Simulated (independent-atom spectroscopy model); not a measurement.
# X-ray reflectivity of Si / CdTe / SiC

Simulated: specular X-ray reflectivity by Parratt recursion with Névot-Croce roughness and Henke factors; no beam divergence or background; θ is the grazing angle of incidence, not 2θ. Photon energy 8047.8 eV; layers from the top.

```
layer  density (g/cm³)  thickness (nm)  roughness of its top (nm)
   Si             2.21            1.68                       0.24
 CdTe             5.84            25.4                       0.28
  SiC             3.21       substrate                       0.42
```

```csv
θ (°),log₁₀ R
0.09,-0.02
0.13,-0.03
0.17,-0.05
0.21,-0.07
0.25,-0.11
0.29,-0.18
0.33,-0.47
0.37,-1.10
0.41,-1.15
0.45,-1.67
0.49,-1.88
0.53,-1.80
0.57,-2.17
0.61,-2.64
0.65,-2.38
0.69,-2.45
0.73,-2.98
0.77,-3.20
0.81,-2.89
0.85,-3.03
0.89,-3.68
0.93,-3.77
0.97,-3.40
1.01,-3.55
1.05,-4.35
1.09,-4.47
1.13,-3.95
1.17,-4.07
1.21,-4.85
1.25,-5.40
1.29,-4.61
1.33,-4.61
1.37,-4.90
1.41,-5.27
1.45,-5.58
1.49,-5.16
1.53,-4.82
1.57,-4.90
1.61,-5.73
1.65,-5.50
1.69,-4.80
1.73,-4.75
1.77,-5.21
1.81,-5.42
1.85,-4.82
1.89,-4.72
1.93,-5.01
1.97,-5.29
2.01,-4.89
2.05,-4.75
2.09,-4.95
2.13,-5.23
2.17,-4.98
2.21,-4.82
2.25,-4.95
2.29,-5.22
2.33,-5.10
2.37,-4.93
2.41,-5.02
2.45,-5.26
```

The reflectivity stays below one half from 0.33° on. Away from its ends the grid shows 12 minima deeper than 0.02 in log₁₀ R, and log₁₀ R is -5.3 at 2.45°.
